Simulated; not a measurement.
CsBr (CsCl type, space group No. 221) under volume change, the unnamed program at the HSE06 level (PAW), scaled uniformly.

```csv
V (Å³/atom),E − E(relaxed) (meV/atom),P (GPa),gap on the k-mesh (eV)
37.651,16.8,1.59,5.89
38.892,…,…,…
40.134,1.7,0.44,5.63
41.375,0.0,0.01,5.51
42.616,…,…,…
43.857,5.4,-0.65,5.30
45.099,11.4,-0.90,5.20
```

**Question.** Some entries are withheld; supply them.

**Answer.** 
- 38.892, E − E(relaxed) (meV/atom): 7.0
- 38.892, P (GPa): 0.96
- 38.892, gap on the k-mesh (eV): 5.76
- 42.616, E − E(relaxed) (meV/atom): 1.4
- 42.616, P (GPa): -0.35
- 42.616, gap on the k-mesh (eV): 5.40

**Question.** What does a third-order Birch–Murnaghan fit give for V₀, B₀ and B′?

**Answer.** V₀ = 41.40 Å³/atom, B₀ = 13.1 GPa, B′ = 5.1.

**Question.** How does the gap respond to pressure near equilibrium?

**Answer.** dE_g/d ln V ≈ -3.8 eV, so dE_g/dP = −(dE_g/d ln V)/B₀ ≈ 290 meV/GPa (for the gap sampled on this mesh).

Space group Pm-3m (CsCl type). The cell was relaxed with HSE06 under the symmetry of its start. Spin–orbit coupling is left out wherever it is not named.

Potentials: the later of the program's two PAW sets.
